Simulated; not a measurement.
Al₂GaN₃ in space group Cm (No. 8; Pearson symbol mS24) under volume change, the unnamed program at the PBEsol level (PAW), shape and atoms relaxed at each volume.

```csv
V (Å³/atom),E − E(relaxed) (meV/atom),P (GPa),gap on the k-mesh (eV)
9.800,62.8,22.46,3.99
10.123,26.5,13.82,3.74
10.446,6.3,6.40,3.49
10.769,0.0,0.01,3.26
11.093,5.7,-5.48,3.03
11.416,21.6,-10.20,2.82
11.739,46.3,-14.25,2.61
```

Q: What does a third-order Birch–Murnaghan fit give for V₀, B₀ and B′?

A: V₀ = 10.77 Å³/atom, B₀ = 197 GPa, B′ = 4.0.

Q: How does the gap respond to pressure near equilibrium?

A: dE_g/d ln V ≈ -7.7 eV, so dE_g/dP = −(dE_g/d ln V)/B₀ ≈ 39 meV/GPa (for the gap sampled on this mesh).

The first step of the workflow began from a Materials Project structure, measured or hypothetical; the Crystallography Open Database copy checked does not list it. With Al and Ga taken as one species the cell has the higher symmetry P6_3mc, so it may be an ordered model of a mixed-site phase. Whether it is the stable phase at ambient conditions was not checked. The PBEsol relaxation kept the symmetry of its start; of distortions, only those at the zone centre were tested. Scalar-relativistic: spin–orbit coupling is off unless named, which matters more the heavier the elements.

Potentials: the later of the program's two PAW sets.
